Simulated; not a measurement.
Input, command and steps of a relaxation.

```yaml
crystal:
  lattice:
    - [4.8227635401, 0.0, 0.0]
    - [-2.41138177, 4.1766357422, 0.0]
    - [0.0, 0.0, 5.0899264532]
  atoms:
    - { symbol: Ca, position: [0.0, 0.0, 0.5] }
    - { symbol: Ca, position: [0.3333333333, 0.6666666667, 0.0] }
    - { symbol: Ca, position: [0.6666666667, 0.3333333333, 0.0] }
    - { symbol: Os, position: [0.0, 0.0, 0.0] }
basis:
  ecutwfc: 420
kpoints:
  mp_grid: { grid: [6, 6, 4] }
hamiltonian:
  xc: pbe
scf:
  occupations: { method: gaussian, width: 0.1 }
  lower_state_search: "off"
output:
  forces: true
  stress: true
  eigenvalues: true
relax:
  adjacent_minimum: "off"
  f_tol: 0.04
  max_steps: 70
  cell: { stress_tol: 0.4 }
```

```bash
dft run input.yaml --threads 1 --pin off --max-ram 2560MiB --backend cpu --events-out ev --progress --plain --runs-dir out
```

All numbers below come from an electronic-structure code, DFT PBE, scalar-relativistic, plane waves, PAW.

Of 5 frames 5 are shown, positions in Å and forces in eV/Å; the SCF threshold varies from step to step. Steps run on the plane waves of an earlier cell, with a Pulay correction in the pressure. The basis is chosen afresh for the last frame, the zero of the energies, and at times for earlier ones too; energy and pressure step there, also at an unchanged geometry. Here that happened at step 5 (-2 meV/atom, 0.2 GPa); the frames before carry an error of that size.

```xyz
4
Lattice="4.8228 0.0000 0.0000 -2.4114 4.1766 0.0000 0.0000 0.0000 5.0899" Properties=species:S:1:pos:R:3:forces:R:3 pbc="T T T" step=1 free_energy_over_end_meV_per_atom=298.35 pressure_GPa=14.87
Ca    0.0000    0.0000    2.5450    0.0000    0.0000    0.0000
Ca    0.0000    2.7844    0.0000    0.0000    0.0000    0.0000
Ca    2.4114    1.3922    0.0000    0.0000    0.0000    0.0000
Os    0.0000    0.0000    0.0000    0.0000    0.0000    0.0000
4
Lattice="5.0520 0.0000 0.0000 -2.5260 4.3752 0.0000 0.0000 0.0000 5.3115" Properties=species:S:1:pos:R:3:forces:R:3 pbc="T T T" step=2 free_energy_over_end_meV_per_atom=69.26 pressure_GPa=5.75
Ca    0.0000    0.0000    2.6557    0.0000    0.0000    0.0000
Ca    0.0000    2.9168    0.0000    0.0000    0.0000    0.0000
Ca    2.5260    1.4584    0.0000    0.0000    0.0000    0.0000
Os    0.0000    0.0000    0.0000    0.0000    0.0000    0.0000
4
Lattice="5.2227 0.0000 0.0000 -2.6114 4.5230 0.0000 0.0000 0.0000 5.4695" Properties=species:S:1:pos:R:3:forces:R:3 pbc="T T T" step=3 free_energy_over_end_meV_per_atom=6.91 pressure_GPa=1.33
Ca    0.0000    0.0000    2.7347    0.0000    0.0000    0.0000
Ca    0.0000    3.0153    0.0000    0.0000    0.0000    0.0000
Ca    2.6114    1.5077    0.0000    0.0000    0.0000    0.0000
Os    0.0000    0.0000    0.0000    0.0000    0.0000    0.0000
4
Lattice="5.2804 0.0000 0.0000 -2.6402 4.5730 0.0000 0.0000 0.0000 5.5177" Properties=species:S:1:pos:R:3:forces:R:3 pbc="T T T" step=4 free_energy_over_end_meV_per_atom=2.29 pressure_GPa=0.17
Ca    0.0000    0.0000    2.7589    0.0000    0.0000    0.0000
Ca    0.0000    3.0486    0.0000    0.0000    0.0000    0.0000
Ca    2.6402    1.5243    0.0000    0.0000    0.0000    0.0000
Os    0.0000    0.0000    0.0000    0.0000    0.0000    0.0000
4
Lattice="5.2804 0.0000 0.0000 -2.6402 4.5730 0.0000 0.0000 0.0000 5.5177" Properties=species:S:1:pos:R:3:forces:R:3 pbc="T T T" step=5 free_energy_over_end_meV_per_atom=0.00 pressure_GPa=0.32
Ca    0.0000    0.0000    2.7589    0.0000    0.0000    0.0000
Ca    0.0000    3.0486    0.0000    0.0000    0.0000    0.0000
Ca    2.6402    1.5243    0.0000    0.0000    0.0000    0.0000
Os    0.0000    0.0000    0.0000    0.0000    0.0000    0.0000
```

The start puts this composition into another compound's structure type, which needn't suit it. At the end the space group is P6/mmm (tolerance 0.05 Å).

The run took 20 s on 1 thread of Arm Neoverse V1 (shared host), peak memory 0.39 GiB.

The k mesh is coarse. Spin–orbit coupling is left out, which can shift energies with elements as heavy as these.